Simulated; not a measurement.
Ti2CO2:
```xyz
5
Lattice="3.0294 0.0000 0.0000 -1.5147 2.6236 0.0000 0.0000 0.0000 35.0000" Properties=species:S:1:pos:R:3 pbc="T T F"
O      0.0000     1.7490    15.2870
Ti     1.5147     0.8745    16.1933
C      0.0000     0.0000    17.5000
Ti     0.0000     1.7490    18.8067
O      1.5147     0.8745    19.7130
```
The layer is periodic in x and y and isolated along z.

Relaxed with PBE.

All from PBE (plane waves, PAW), unless another level is named. Give the electron affinity (Kohn–Sham).

5.46 eV.

Next, the ionisation potential (Kohn–Sham)?

5.80 eV.

What about the electron effective mass, in the valley at the M point (0, 1/2, 0), in fractions of the reciprocal vectors?

0.41 along x, 4.5 along y (mₑ).

Space group P-3m1 (M2XT2 MXene (fcc sites)-type). The layer was typed in or built on a layer type; whether it exists free-standing was not checked. The cell was relaxed with PBE under the symmetry of its start; its stability against distortions is not shown here. The run is not spin-polarised.

Potentials: the later of the program's two PAW sets.

Edges and masses are those of Kohn–Sham bands, whose gap is no quasiparticle gap.
